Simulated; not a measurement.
A run. Input:

Input:
```yaml
crystal:
  lattice:
    - [3.188842501, 0.0, 0.0]
    - [-1.5944212505, 2.7616186145, 0.0]
    - [0.0, 0.0, 5.10780901]
  atoms:
    - { symbol: Mg, position: [0.3333333333, 0.6666666667, 0.25] }
    - { symbol: Mg, position: [0.6666666667, 0.3333333333, 0.75] }
kpoints:
  mp_grid: { grid: [15, 15, 8] }
  band_path:
    path:
      - [[0.0, 0.0, 0.0], [0.5, 0.0, 0.0], [0.3333333333, 0.3333333333, 0.0], [0.0, 0.0, 0.0], [0.0, 0.0, 0.5], [0.5, 0.0, 0.5], [0.3333333333, 0.3333333333, 0.5], [0.0, 0.0, 0.5]]  # Γ-M-K-Γ-A-L-H-A
      - [[0.5, 0.0, 0.5], [0.5, 0.0, 0.0]]  # L-M
      - [[0.3333333333, 0.3333333333, 0.5], [0.3333333333, 0.3333333333, 0.0]]  # H-K
    npoints: 12
basis: { xc_grid: 2 }
hamiltonian:
  xc: pbesol
  pseudopotentials: { paw: { folder: ./paw }, kind: paw }
scf:
  n_extra_bands: 8
  convergence: { dr2_threshold: 0.0000000001 }
  occupations: { method: gaussian, width: 0.1 }
checkpoint: { write: metal.run }
output:
  forces: true
  stress: true
  eigenvalues: true
  cutoff_correction: 700 eV
  dos:
    e_range: [-15.0, 12.0]
    de: 0.05
    nscf_kmesh: { grid: [22, 22, 12] }
    projected: { site_lists: { cell: [Mg] } }
```

Output (shortened):

```
Pseudopotential: Mg, paw, valence charge 10
Functional definition: PBEsol
Crystal: 2 atoms, lattice volume = 44.981 Å³
Basis set: ecut = 420 eV, 881 PW (Γ), exchange–correlation on 48×48×72 points (8 copies of the dense FFT grid, shifted against one another)
Bands: 18, of which v1, the nominal top of the filled ones, is band 10 counted from 1 (9 counted from 0)
Symmetry: 24 space group operations
Space group: P63/mmc (ITA 194), of the structure as read, at distance tolerance 3.6e-5 Å
k-points: 135 of 1800
SCF iter   1: F=—  HF=-3824.137270 eV  |F-HF|=—  |Δ(HF+E_count)|=         —  Δρ=1.41e-2  dr2=1.17e-1  ethr=3.10e-3  ⟨swp⟩=5.5  Hψ=12381  notcnv=0  defer=116
preconditioner: auto → none
SCF iter   2: F=—  HF=-3824.125472 eV  |F-HF|=—  |Δ(HF+E_count)|=   1.18e-2  Δρ=9.85e-3  dr2=5.92e-2  ethr=5.85e-4  ⟨swp⟩=1.9  Hψ=3918  notcnv=0  defer=281
SCF iter   3: F=—  HF=-3824.106997 eV  |F-HF|=—  |Δ(HF+E_count)|=   1.85e-2  Δρ=1.55e-3  dr2=1.42e-3  ethr=2.96e-4  ⟨swp⟩=2.0  Hψ=2839  notcnv=0  defer=281
SCF iter   4: F=—  HF=-3824.106742 eV  |F-HF|=—  |Δ(HF+E_count)|=   2.56e-4  Δρ=1.51e-4  dr2=3.88e-6  ethr=7.09e-6  ⟨swp⟩=2.6  Hψ=3495  notcnv=0  defer=281
SCF iter   5: F=—  HF=-3824.106726 eV  |F-HF|=—  |Δ(HF+E_count)|=   1.59e-5  Δρ=1.44e-5  dr2=3.11e-8  ethr=1.94e-8  ⟨swp⟩=2.0  Hψ=3476  notcnv=0  defer=281
SCF iter   6: F=—  HF=-3824.106727 eV  |F-HF|=—  |Δ(HF+E_count)|=   6.05e-7  Δρ=2.48e-6  dr2=9.07e-10  ethr=1.55e-10  ⟨swp⟩=2.0  Hψ=3436  notcnv=0  defer=281
SCF iter   7: F=-3824.106727 eV  HF=-3824.106727 eV  |F-HF|=9.09e-12  |Δ(HF+E_count)|=   1.54e-9  Δρ=1.89e-7  dr2=6.71e-12  ethr=1.00e-12  ⟨swp⟩=9.7  Hψ=11023  notcnv=0
SCF 1 converged in 7 iterations: F = -3824.106727 eV  dr2 = 6.71e-12
NSCF: frozen V_eff on 111 k-points
NSCF: frozen V_eff on 364 k-points
SCF converged after 7 iterations
Free energy (F): -3824.106727 eV
Harris-Foulkes:  -3824.106727 eV  (|F-HF|=9.09e-12)
Internal energy: -3824.101924 eV  (E = F + TS)
E sigma→0 (E₀):  -3824.104325 eV
Entropy (-TS):   -0.004803 eV (-2.401 meV/atom)
Estimated correction to a cutoff of 700 eV: -0.000773 eV
Fermi energy:    5.728721 eV
--- Per-component energies (eV) ---
  E_band       = -709.635558
  E_kinetic    = 138.596267
  E_local      = -3411.813850  (includes V_loc(G=0)·N_el)
  E_nonlocal   = 391.931387
  E_hartree    = 1161.879971
  E_xc         = -51.504678
  E_vxc        = -66.747284  (∫ρ·V_xc dr)
  E_paw        = -580.042805  (= ΣΔE_a)
  E_vpaw       = -85.361755  (= ΣTr[D̂ρ^β])
  E_aug_tail   = -0.000288  (compensation charges beyond the density's cutoff)
  E_ewald      = -1473.265654
  E_core_change = 0.117725  (= ΣΔE_core)
  E_smearing   = -0.004803  (= −TS)
  E_closure    =  0.000000  (closes the sum)
  Σ components = -3824.106727   (vs F -3824.106727, Δ=0.00e0)
  [band-id]    e_kinetic+e_local+e_nonlocal+2·e_hartree+e_vxc+e_vpaw+e_augmentation_tail = -709.635581   (vs E_band -709.635558, Δ=-2.26e-5)
--- Forces (eV/Å), atoms counted from 1 ---
  atom   1  Mg     0.00000000     0.00000000     0.00000000
  atom   2  Mg     0.00000000     0.00000000     0.00000000
  max |Σ_I F_I| component: 9.25e-18 eV/Å
--- Stress (GPa, compression-positive) ---
        0.005676       0.000000       0.000000
        0.000000       0.005676       0.000000
        0.000000       0.000000       0.001691
  P = ⅓ Tr σ = 0.0043 GPa (0.043 kbar)
--- Band table (eV; the first three rows and the last of 135) ---
  k-point 0: bands = ["-69.8887", "-69.8851", "-36.8499", "-36.8181", "-36.8181", "-36.8127", "-36.8123", "-36.8123", "-1.2833", "4.0899", "4.6190", "16.6288", "16.6288", "16.7554", "16.7554", "17.7118", "19.1746", "20.5413"]
  k-point 1: bands = ["-69.8885", "-69.8852", "-36.8485", "-36.8179", "-36.8179", "-36.8141", "-36.8125", "-36.8125", "-1.1926", "3.0369", "5.8271", "16.6999", "16.6999", "16.8155", "16.8155", "16.9545", "19.2365", "19.4454"]
  k-point 2: bands = ["-69.8882", "-69.8856", "-36.8445", "-36.8181", "-36.8173", "-36.8173", "-36.8131", "-36.8131", "-0.9213", "1.9169", "7.4122", "15.0856", "16.9044", "16.9044", "16.9886", "16.9886", "19.3011", "19.4029"]
  k-point 134: bands = ["-69.8847", "-69.8847", "-36.8413", "-36.8413", "-36.8326", "-36.8326", "-36.8192", "-36.8192", "5.8964", "5.8964", "6.3753", "6.3753", "7.2837", "7.2837", "16.9716", "16.9716", "17.1140", "17.1140"]
```

Cost: roughly 15 core-seconds on shared cores.

Space group P6_3/mmc (hcp (Mg type)). The cell was relaxed with PBEsol under the symmetry of its start.

Potentials: the earlier of the program's two PAW sets. The files were generated under PBE; for other functionals the program regenerates the frozen cores, and for LDA and PBEsol the local potential too.

The program is a plane-wave DFT code.
